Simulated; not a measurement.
Crystals of one structure type (cubic perovskite), relaxed and computed with HSE06 (plane waves, PAW).

```json
[
 {"crystal": "BaTiO3", "a (Å)": "3.977", "gap (eV)": "3.25", "B₀ by P(V) fit (GPa)": "186"},
 {"crystal": "SrZrO3", "a (Å)": "4.137", "gap (eV)": "4.89", "B₀ by P(V) fit (GPa)": "168"},
 {"crystal": "BaZrO3", "a (Å)": "4.192", "gap (eV)": "4.72", "B₀ by P(V) fit (GPa)": "165"},
 {"crystal": "BaHfO3", "a (Å)": "4.175", "gap (eV)": "5.18", "B₀ by P(V) fit (GPa)": "170"}
]
```

Not the usual ambient phase: BaTiO3, cubic perovskite. Standing as an ambient phase not checked: SrZrO3, cubic perovskite. All cells were relaxed under the symmetry of their starts (and spin orders); stability against distortions was not tested throughout. Rows with no word on spin ran without spin polarisation. Scalar-relativistic: spin–orbit coupling is off unless named, which matters more the heavier the elements.

Potentials: the later of the program's two PAW sets.
